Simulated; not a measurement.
**CsK, a known structure type with other elements, at an estimated volume**

```yaml
crystal:
  lattice:
    - [0.00000, 3.53080, 3.53080]
    - [3.53080, 0.00000, 3.53080]
    - [3.53080, 3.53080, 0.00000]
  atoms:
    - { symbol: Cs, position: [0.00000, 0.00000, 0.00000] }
    - { symbol: K, position: [0.50000, 0.50000, 0.50000] }
```

Method: PBE, no spin polarisation; PAW, plane waves to 420 eV, 8×8×8 Γ-centred mesh, fermi-dirac occupations (width 0.1 eV), atoms fixed.

**Question.** Is it stable against the elements?

**Answer.** 0.76 eV an atom against the elements' usual phases (free molecules for gases, crystals otherwise, with no correction for O₂ or N₂), so at this geometry it isn't bound against them. Relaxing would lower it.

**Question.** What happens at the Fermi level?

**Answer.** It is a metal, with about 2.4 states/eV a cell as the mean within 0.25 eV of the Fermi level.

**Question.** Is the cell too large or too small?

**Answer.** The pressure is 5.7 GPa (compression positive), so with the atoms held at these fractions the cell would first expand.

**Question.** Describe some of the short contacts.

**Answer.** Cs–K at 3.53 Å: least valence density 0.05 e/Å³ and ELF 0.02 there. Both are smooth PAW fields, read partly inside the augmentation spheres.

**Question.** How is the charge shared?

**Answer.** Bader charges in e: Cs -0.31, K +0.51. In the mean K gives up most and Cs takes most. There are 2 density maxima away from the nuclei.

Origin: a known structure type with other elements, at an estimated volume, so it need not be a known compound.

Run time: the run behind this (2 atoms in its input) took 26 s of wall time on one thread (processor not recorded). The program was a development build.
